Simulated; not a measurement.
ZrTiO4:
```cif
data_O16Ti4Zr4
_chemical_formula_sum 'Zr4 Ti4 O16'
_space_group_name_H-M_alt 'P1'
_space_group_IT_number 1
_space_group_name_Hall 'P 1'
_cell_length_a 4.90604
_cell_length_b 5.35306
_cell_length_c 9.96185
_cell_angle_alpha 95.163
_cell_angle_beta 92.306
_cell_angle_gamma 91.253
loop_
_atom_site_label
_atom_site_type_symbol
_atom_site_symmetry_multiplicity
_atom_site_Wyckoff_symbol
_atom_site_fract_x
_atom_site_fract_y
_atom_site_fract_z
_atom_site_occupancy
Zr1 Zr 1 a 0.04219 0.72844 0.89336 1
Zr2 Zr 1 a 0.96383 0.28772 0.10995 1
Zr3 Zr 1 a 0.02049 0.70983 0.39191 1
Zr4 Zr 1 a 0.45221 0.21248 0.39634 1
Ti1 Ti 1 a 0.99337 0.30035 0.62759 1
Ti2 Ti 1 a 0.49129 0.18899 0.86975 1
Ti3 Ti 1 a 0.51449 0.82728 0.13340 1
Ti4 Ti 1 a 0.54327 0.78573 0.62466 1
O1 O 1 a 0.25081 0.58614 0.04481 1
O2 O 1 a 0.29094 0.53720 0.53607 1
O3 O 1 a 0.19428 0.40101 0.28283 1
O4 O 1 a 0.23150 0.37553 0.78657 1
O5 O 1 a 0.33167 0.87312 0.77506 1
O6 O 1 a 0.25568 0.90508 0.26983 1
O7 O 1 a 0.19398 0.03949 0.53054 1
O8 O 1 a 0.25566 0.06993 0.00677 1
O9 O 1 a 0.67536 0.88735 0.46410 1
O10 O 1 a 0.74401 0.94633 0.98543 1
O11 O 1 a 0.72570 0.12375 0.71027 1
O12 O 1 a 0.68279 0.13340 0.22513 1
O13 O 1 a 0.76264 0.62985 0.20987 1
O14 O 1 a 0.80320 0.39736 0.47242 1
O15 O 1 a 0.75852 0.42417 0.94670 1
O16 O 1 a 0.82212 0.62944 0.70664 1
```

Relaxed at zero pressure with PBEsol in a plane-wave PAW code.

**Question.** The volume is lowered by 6 % and shape and atoms relax at that volume. What pressure results, and how do the axes share the change?

**Answer.** 12.0 GPa; a -1.9 %, b -2.5 %, c -1.9 %; the energy rises by 24 meV/atom.

**Question.** The gap sampled on the k-mesh is 2.80 eV before. And after?

**Answer.** 2.78 eV.

**Question.** Give the new structure.

**Answer.** 
Space group P1 (No. 1); a = 4.8147 Å, b = 5.2169 Å, c = 9.7741 Å, α = 93.37°, β = 93.32°, γ = 90.51°

| atom | site | symmetry | x | y | z |
|---|---|---|---|---|---|
| Zr | 1a | 1 | 0.0364 | 0.7252 | 0.8918 |
| Zr | 1a | 1 | 0.9820 | 0.2760 | 0.1216 |
| Zr | 1a | 1 | 0.0162 | 0.7227 | 0.3895 |
| Zr | 1a | 1 | 0.4541 | 0.2210 | 0.3987 |
| Ti | 1a | 1 | 0.0010 | 0.2984 | 0.6314 |
| Ti | 1a | 1 | 0.5033 | 0.1866 | 0.8736 |
| Ti | 1a | 1 | 0.5022 | 0.8275 | 0.1341 |
| Ti | 1a | 1 | 0.5286 | 0.7876 | 0.6259 |
| O | 1a | 1 | 0.2622 | 0.5732 | 0.0427 |
| O | 1a | 1 | 0.2922 | 0.5298 | 0.5380 |
| O | 1a | 1 | 0.2228 | 0.4420 | 0.2809 |
| O | 1a | 1 | 0.2432 | 0.3861 | 0.7864 |
| O | 1a | 1 | 0.3193 | 0.8807 | 0.7724 |
| O | 1a | 1 | 0.2141 | 0.9489 | 0.2560 |
| O | 1a | 1 | 0.1938 | 0.0311 | 0.5299 |
| O | 1a | 1 | 0.2528 | 0.0624 | 0.0028 |
| O | 1a | 1 | 0.6592 | 0.8813 | 0.4594 |
| O | 1a | 1 | 0.7380 | 0.9350 | 0.9893 |
| O | 1a | 1 | 0.7366 | 0.1104 | 0.7145 |
| O | 1a | 1 | 0.6804 | 0.1293 | 0.2288 |
| O | 1a | 1 | 0.7597 | 0.6204 | 0.2102 |
| O | 1a | 1 | 0.8147 | 0.3937 | 0.4680 |
| O | 1a | 1 | 0.7721 | 0.4152 | 0.9494 |
| O | 1a | 1 | 0.8149 | 0.6157 | 0.7048 |

The phase is kept; no other phase was compared at this pressure.

The workflow started from a Materials Project entry (that database holds measured and hypothetical structures alike); the Crystallography Open Database copy checked does not list it. Entries of such low symmetry are often ordered models of mixed-site phases. Whether it is the stable phase at ambient conditions was not checked. The cell was relaxed with PBEsol; whether a distortion lowers the energy is not shown. The run is not spin-polarised. Spin–orbit coupling is left out wherever it is not named.

Potentials: the later of the program's two PAW sets.
